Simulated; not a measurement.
## AlCrBN2 and its competing phases

Theory: DFT PBE, scalar-relativistic, plane waves, PAW. All cells share a 420 eV cutoff and Γ-centred k meshes spaced at most about 0.3 Å⁻¹ (about 0.25 or finer for metals, 2π included). No spin polarisation.

Formation energies are uncorrected and refer to the elements' standard structures at the same level (N₂ as a molecule).

Temperature and zero-point effects are left out. No dispersion correction is applied, so the spacing and binding between layers, chains or molecules are poorly described (BN P6_3/mmc).

The competitors are the elements and 27 reference phases of this chemical system (from databases or known types, among them Al11Cr4, Al3Cr, Al45Cr7, Al4Cr, Al8Cr5, AlBN2, AlCr2, AlCr2B2), relaxed at the same level; other known phases may be missing.

The candidate was reached from: random cell.

```
Al Cr B N
1.0
     3.50988    0.00000    0.00000
     0.00000    3.50988    0.00000
     0.00000    0.00000    6.20817
Al Cr B N
1 1 1 2
Cartesian
  0.0000 0.0000 3.1041
  1.7549 1.7549 3.1041
  1.7549 1.7549 0.0000
  1.7549 1.7549 4.8745
  1.7549 1.7549 1.3336
```

Question: Where does it stand against these competitors?

Answer: Not stable. Its formation energy is 0.112 eV/atom. The lowest competing mixture at this composition is this:

```tsv
phase	space group	source	share of atoms	ΔE_f (eV/atom)
Cr	-	element	0.2000	-0.0003
AlN	P6_3mc (No. 186)	COD	0.4000	-1.368
BN	P6_3/mmc (No. 194)	Materials Project	0.4000	-1.252
```

The lowest database cell of Cr (-0.0003) lies slightly below the reference, hence the non-zero entry.

The mixture lies at -1.048 eV/atom, and the candidate lies 1.16 eV/atom above it. The candidate matches no cell in the subsets of the Crystallography Open Database and the Materials Project at hand. A phase this far over the hull is unlikely to be made.
